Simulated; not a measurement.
SrGa2:
```yaml
crystal:
  lattice:
    - [4.36805, 0.00000, 0.00000]
    - [-2.18403, 3.78285, 0.00000]
    - [0.00000, 0.00000, 4.78238]
  atoms:
    - { symbol: Sr, position: [0.00000, 0.00000, 0.00000] }
    - { symbol: Ga, position: [0.33333, 0.66667, 0.50000] }
    - { symbol: Ga, position: [0.66667, 0.33333, 0.50000] }
```

Relaxed with PBE. Special points in fractions of this cell's reciprocal vectors: Γ (0.000, 0.000, 0.000); M (0.500, 0.000, 0.000); K (0.333, 0.333, 0.000); A (0.000, 0.000, 0.500); L (0.500, 0.000, 0.500); H (0.333, 0.333, 0.500).

**Question.** List the band energies nearest the Fermi level at these points for PBE (plane waves, PAW).

**Answer.** In eV from the Fermi level; about four levels below and three above (degenerate sets whole), none deeper than 8.9 eV; points with the same levels are listed once.

```
k                          below                above
-  -----------------------------  -------------------
Γ                    -8.71 -0.55       0.23 0.23 0.53
M        -6.60 -5.51 -0.72 -0.25       0.41 2.68 3.28
K              -5.80 -5.80 -2.98  0.64 0.64 3.08 3.08
A                    -8.13 -3.37       0.94 0.94 1.40
L        -4.91 -1.14 -0.76 -0.67       2.02 4.32 5.52
H  -5.82 -5.82 -2.14 -0.43 -0.43       3.20 4.77 4.77
```

Space group P6/mmm. The workflow started from a Materials Project entry (that database holds measured and hypothetical structures alike); the Crystallography Open Database copy checked does not list it. Whether it is the stable phase at ambient conditions was not checked. The cell was relaxed with PBE under the symmetry of its start; whether a distortion lowers the energy is not shown. Scalar-relativistic: spin–orbit coupling is off unless named, which matters more the heavier the elements.

Potentials: the later of the program's two PAW sets.
